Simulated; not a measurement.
A starting guess for PbC6:

```yaml
crystal:
  lattice:
    - [4.27817, 0.00000, 0.00000]
    - [-2.13908, 3.70500, 0.00000]
    - [0.00000, 0.00000, 4.74943]
  atoms:
    - { symbol: C, position: [0.33333, 0.33333, 0.00000] }
    - { symbol: C, position: [0.66667, 0.00000, 0.00000] }
    - { symbol: C, position: [0.00000, 0.66667, 0.00000] }
    - { symbol: C, position: [0.33333, 0.00000, 0.00000] }
    - { symbol: C, position: [0.66667, 0.66667, 0.00000] }
    - { symbol: C, position: [0.00000, 0.33333, 0.00000] }
    - { symbol: Pb, position: [0.00000, 0.00000, 0.50000] }
```

Task: What pressure and largest force component does r²SCAN+D4 in a plane-wave PAW code find here?

Result: 9.8 GPa and 0.89 eV/Å.

Task: Cell and atoms are relaxed under the start's symmetry. What changes?

Result: The volume grows by 34.1 % and the energy changes by -190 meV/atom; space group P6/mmm. Structure at the end of this first relaxation, on a coarse k-mesh:
```yaml
crystal:
  lattice:
    - [4.23196, 0.00000, 0.00000]
    - [-2.11598, 3.66498, 0.00000]
    - [0.00000, 0.00000, 6.50848]
  atoms:
    - { symbol: C, position: [0.33346, 0.33346, 0.00000] }
    - { symbol: C, position: [0.66654, 0.00000, 0.00000] }
    - { symbol: C, position: [0.00000, 0.66654, 0.00000] }
    - { symbol: C, position: [0.33346, 0.00000, 0.00000] }
    - { symbol: C, position: [0.66654, 0.66654, 0.00000] }
    - { symbol: C, position: [0.00000, 0.33346, 0.00000] }
    - { symbol: Pb, position: [0.00000, 0.00000, 0.50000] }
```

A made-up cell: these elements were put on the sites of a structure type; neither database checked (COD, Materials Project) lists it. Whether it is the stable phase at ambient conditions was not checked. The r²SCAN+D4 relaxation kept the symmetry of its start; whether a distortion lowers the energy is not shown. Scalar-relativistic: spin–orbit coupling is off unless named, which matters more the heavier the elements.

Potentials: the later of the program's two PAW sets.
